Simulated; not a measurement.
One crystal and one scan (frozen-phonon scan) at two levels, PBE (plane waves to 420 eV, PAW, scalar-relativistic) and PBEsol (plane waves to 420 eV, PAW, scalar-relativistic), each from its own relaxed cell and on its own mesh.

The crystal is CaTiO3 (cubic perovskite); a phonon pattern at M = (0.5, 0.5, 0.0) is frozen into a 10-atom cell, Q being the largest atomic displacement.

CaTiO3 is run without spin polarisation. CaTiO3 was relaxed with its symmetry unable to fall. The PAW data are the program's earlier set. This is a high-temperature form of CaTiO3. Both scans cover Q from -0.100 to 0.100 Å.

| quantity | run 1 | run 2 |
|---|---|---|
| Lattice constant a (Å) | 3.841 | 3.882 |
| Energy at Q = 0.100 Å (meV/cell) | 416 | 363 |
| Harmonic wavenumber from the curvature (finite differences) (cm⁻¹ (negative: imaginary)) | 574 | 535 |

Task: Which run is which level?

Result: Run 2 is PBE, run 1 is PBEsol. PBE gives the higher value for: lattice constant a. PBE gives the lower value for: energy at Q = 0.100 Å; harmonic wavenumber from the curvature. Both give the same space group of the distorted cell: P4/mbm (No. 127), lowered from Pm-3m. Neither level is exact: the differences show how much the result hangs on the functional.

(For displaced atoms, the force is minus the slope of the energy, and its curvature is a force constant, which sets phonon frequencies.)
